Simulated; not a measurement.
Input:

InSb:
Space group P6₃/mmc (No. 194); a = 4.235 Å, b = 4.235 Å, c = 7.347 Å, α = 90.00°, β = 90.00°, γ = 120.00°

| atom | site | symmetry | x | y | z |
|---|---|---|---|---|---|
| In | 2a | -3m. | 0.0000 | 0.0000 | 0.0000 |
| Sb | 2c | -6m2 | 0.3333 | 0.6667 | 0.2500 |

This is the r²SCAN-relaxed structure.

**Question.** All from the unnamed program at the r²SCAN level (PAW), unless another level is named. Predict the electronic character.

**Answer.** metallic (no gap).

**Question.** Give the formation energy from the elements (no fitted shifts).

**Answer.** -0.017 eV/atom.

**Question.** Give the density of states at the Fermi level.

**Answer.** 0.49 states/eV per atom (mean over ±0.08 eV).

**Question.** What about the gap with spin–orbit coupling?

**Answer.** none (metallic).

Space group P6_3/mmc (NiAs type). The start of the workflow was typed in or built on a structure type; neither database checked (COD, Materials Project) lists it. It is not the phase usual at ambient conditions (space group No. 216). The r²SCAN relaxation kept the symmetry of its start; its stability against distortions is not shown here. The references are the lowest solids computed at this level, not always the standard phases. Spin–orbit coupling is left out wherever it is not named.

Potentials: the earlier of the program's two PAW sets. The files were generated under PBE; for other functionals the program regenerates the frozen cores, and for LDA and PBEsol the local potential too.
